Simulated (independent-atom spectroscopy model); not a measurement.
**X-ray reflectivity of SrTiO₃ / SiC**

Calculated: specular X-ray reflectivity by Parratt recursion with Névot-Croce roughness and Henke factors; no beam divergence or background; θ is the grazing angle of incidence, not 2θ. Photon energy 8047.8 eV; layers from the top.

| layer | density (g/cm³) | thickness (nm) | roughness of its top (nm) |
| --- | --- | --- | --- |
| SrTiO₃ | 4.97 | 2.2 | 0.73 |
| SiC | 3.21 | substrate | 0.29 |

```tsv
θ (°)	log₁₀ R
0.1	-0.01
0.15	-0.02
0.2	-0.03
0.25	-0.07
0.3	-0.89
0.35	-1.31
0.4	-1.59
0.45	-1.82
0.5	-2.01
0.55	-2.17
0.6	-2.32
0.65	-2.46
0.7	-2.59
0.75	-2.72
0.8	-2.84
0.85	-2.96
0.9	-3.08
0.95	-3.20
1	-3.32
1.05	-3.44
1.1	-3.56
1.15	-3.69
1.2	-3.81
1.25	-3.94
1.3	-4.08
1.35	-4.22
1.4	-4.36
1.45	-4.51
1.5	-4.67
1.55	-4.84
1.6	-5.02
1.65	-5.20
1.7	-5.40
1.75	-5.61
1.8	-5.83
1.85	-6.06
1.9	-6.27
1.95	-6.42
2	-6.50
2.05	-6.50
2.1	-6.46
2.15	-6.41
2.2	-6.37
2.25	-6.34
2.3	-6.33
2.35	-6.32
2.4	-6.33
2.45	-6.35
2.5	-6.37
2.55	-6.40
2.6	-6.43
2.65	-6.47
2.7	-6.52
2.75	-6.56
2.8	-6.61
2.85	-6.67
2.9	-6.72
2.95	-6.78
3	-6.83
3.05	-6.89
```

The reflectivity stays below one half from 0.3° on. Away from its ends the grid shows 1 minimum deeper than 0.02 in log₁₀ R, and log₁₀ R is -6.9 at 3.05°.
